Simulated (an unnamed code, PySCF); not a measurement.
**H3BO3 (SMILES OB(O)O): values from several kinds of calculation**

```tsv
quantity	value	level	conditions
highest occupied level	-7.57 eV	PBE/def2-TZVPD, PySCF	[1]
highest occupied level	-7.55 eV	PBE/def2-TZVPD, PySCF	[2]
highest occupied level	-7.92 eV	r2SCAN/def2-TZVPD, PySCF	[2]
highest occupied level	-7.93 eV	r2SCAN/def2-TZVPD, PySCF	[1]
orbital gap	6.27 eV	PBE/def2-TZVPD, PySCF	[2]
orbital gap	6.31 eV	PBE/def2-TZVPD, PySCF	[1]
orbital gap	7.30 eV	r2SCAN/def2-TZVPD, PySCF	[2]
orbital gap	7.34 eV	r2SCAN/def2-TZVPD, PySCF	[1]
atomisation energy	732.1 kcal/mol	CCSD(T)/CBS(cc-pVTZ,cc-pVQZ) + [CCSDT(Q) - CCSD(T)]/cc-pVDZ + core + X2C, the unnamed code	[3]
```

[1] gas phase, geometry PBE0-D3(BJ)/def2-SVP, planar Cs conformer (not the lowest, C3h one). [2] gas phase, geometry TPSSh-D3(BJ)/def2-SVP, same Cs conformer. [3] electronic, to ground-state atoms. No spin-orbit coupling.

Levels differ between rows, so values are not all on one footing.

The unnamed code is a quantum-chemistry and plane-wave program.
